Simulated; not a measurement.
CaGaGeH in space group P3m1 (No. 156; Ca on 1b, Ga on 1a, Ge on 1c, H on 1a) at seven volumes, PBEsol in a plane-wave PAW code, shape and atoms relaxed at each. One row is withheld.

```json
[
 {"V (Å³/atom)": "15.425", "P (GPa)": "5.82", "gap on the k-mesh (eV)": "0.15"},
 {"V (Å³/atom)": "15.933", "P (GPa)": "3.59", "gap on the k-mesh (eV)": "0.19"},
 {"V (Å³/atom)": "16.442", "P (GPa)": "1.66", "gap on the k-mesh (eV)": "0.24"},
 {"V (Å³/atom)": "16.950", "P (GPa)": "0.00", "gap on the k-mesh (eV)": "0.29"},
 {"V (Å³/atom)": "17.459", "P (GPa)": "-1.44", "gap on the k-mesh (eV)": "0.34"},
 {"V (Å³/atom)": "17.968", "P (GPa)": "?", "gap on the k-mesh (eV)": "?"},
 {"V (Å³/atom)": "18.476", "P (GPa)": "-3.75", "gap on the k-mesh (eV)": "0.45"}
]
```

Task: Fit the shown pressures and predict the withheld one.

Result: P = (3/2)B₀(x^(7/2) − x^(5/2))[1 + (3/4)(B′ − 4)(x − 1)] with x = (V₀/V)^(2/3). Least squares on the six rows gives V₀ = 16.950 Å³/atom, B₀ = 51.4 GPa, B′ = 3.88. At V = 17.968, x = 0.9619 and P = -2.68 GPa. The run itself gave -2.68 GPa.

Task: Do the same for the gap.

Result: A parabola in y = ln(V/V₀) gives E_g = 0.29 + (1.7)y + (2)y² eV; at y = 0.0583 the fit, with its coefficients unrounded, gives 0.39 eV. The run gave 0.39 eV.

The first step of the workflow began from a Materials Project structure, measured or hypothetical; the Crystallography Open Database files this formula in space group No. 156, but the cells were not matched. Whether it is the stable phase at ambient conditions was not checked. The cell was relaxed with PBEsol under the symmetry of its start; its stability against distortions is not shown here. Spin–orbit coupling is left out wherever it is not named.

Potentials: the later of the program's two PAW sets.
